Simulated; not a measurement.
## Property card for two-dimensional ZrAs4Ge2

ZrAs₄Ge₂:
```yaml
crystal:
  lattice:
    - [3.82683, 0.00000, 0.00000]
    - [-1.91342, 3.31413, 0.00000]
    - [0.00000, 0.00000, 46.00000]
  atoms:
    - { symbol: As, position: [0.33333, 0.66667, 0.39111] }
    - { symbol: Ge, position: [0.66667, 0.33333, 0.41464] }
    - { symbol: As, position: [0.66667, 0.33333, 0.46641] }
    - { symbol: Zr, position: [0.00000, 0.00000, 0.50000] }
    - { symbol: As, position: [0.33333, 0.66667, 0.53359] }
    - { symbol: Ge, position: [0.33333, 0.66667, 0.58536] }
    - { symbol: As, position: [0.66667, 0.33333, 0.60889] }
```
The layer is periodic in x and y and isolated along z.

Method: r²SCAN+D4 (plane waves, PAW). Lattice and atoms are relaxed at this level; other levels are named.

Structure:

| Item | Value |
|---|---|
| In-plane lattice | a = 3.827 Å |
| Distance between the outermost nuclei | 10.02 Å |

Electronic structure:

| Item | Result |
|---|---|
| Electronic character | metallic |
| Work function | 4.69 eV |
| Gap with spin–orbit coupling | none |

Charges:

| Property | Result |
|---|---|
| Bader charges | As -1.06 to -0.33, Ge +0.51, Zr +1.75 e |

Space group P-3m1 (MA2Z4 (octahedral core, outer Z over the far inner Z)-type). The layer was typed in or built on a layer type; whether it exists free-standing was not checked. The cell was relaxed with r²SCAN+D4 under the symmetry of its start; its stability against distortions is not shown here. No spin polarisation was allowed. Scalar-relativistic: spin–orbit coupling is off unless named, which matters more the heavier the elements.

Potentials: the later of the program's two PAW sets.
